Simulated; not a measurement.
GaAs:
```yaml
crystal:
  lattice:
    - [3.98828, 0.00000, 0.00000]
    - [-1.99414, 3.45396, 0.00000]
    - [0.00000, 0.00000, 6.57284]
  atoms:
    - { symbol: Ga, position: [0.33333, 0.66667, 0.00002] }
    - { symbol: Ga, position: [0.66667, 0.33333, 0.50002] }
    - { symbol: As, position: [0.33333, 0.66667, 0.37398] }
    - { symbol: As, position: [0.66667, 0.33333, 0.87398] }
```

Relaxed with PBEsol. Independent-particle spectrum: no excitons, no local fields, no scissors shift; 0.1 eV broadening; ε₁ of the summed bands alone.

Q: Tabulate the dielectric function from the unnamed program at the PBEsol level (PAW).

A: 

```tsv
E (eV)	ε₁ xx	ε₂ xx	ε₁ zz	ε₂ zz
0.0	13.87	0.00	14.00	0.00
0.5	14.79	0.79	14.69	0.06
1.0	14.43	1.64	15.22	1.57
1.5	15.52	1.91	16.00	2.19
2.0	19.51	5.33	18.36	3.06
2.5	17.63	8.92	25.52	7.76
3.0	18.79	11.81	17.96	23.24
3.5	11.93	30.03	9.01	29.68
4.0	-1.74	21.78	-6.85	15.84
4.5	-0.36	13.03	-0.46	9.00
5.0	-2.53	16.11	-1.93	19.94
5.5	-6.73	12.39	-6.83	11.06
6.0	-7.29	7.53	-7.37	7.72
6.5	-5.24	5.22	-5.68	4.86
7.0	-4.78	4.20	-4.50	3.48
7.5	-3.84	3.25	-3.45	2.86
8.0	-3.47	2.72	-3.23	2.98
8.5	-3.05	2.13	-2.67	2.16
9.0	-2.69	1.65	-2.68	1.91
9.5	-2.27	1.25	-2.37	1.33
10.0	-1.86	1.18	-1.92	1.08
10.5	-1.69	0.97	-1.61	0.87
11.0	-1.47	0.72	-1.36	0.73
11.5	-1.20	0.55	-1.08	0.60
12.0	-0.93	0.44	-0.88	0.54
```

Q: From ε at 1.4 eV (xx: 15.16 + 1.84i), find n, k, the normal reflectivity and the absorption coefficient.

A: n = 3.90, k = 0.236, R = 35 %, α = 2kE/ħc = 33000 cm⁻¹.

With all bands, ε∞ without local fields is 13.9 (xx = yy), 14.1 (zz).

Space group P6_3mc (wurtzite). The first step of the workflow began from a Materials Project structure, measured or hypothetical; the Crystallography Open Database copy checked does not list it. It is not the phase usual at ambient conditions (space group No. 216). The cell was relaxed with PBEsol under the symmetry of its start; whether a distortion lowers the energy is not shown. Spin–orbit coupling is left out wherever it is not named.

Potentials: the later of the program's two PAW sets.
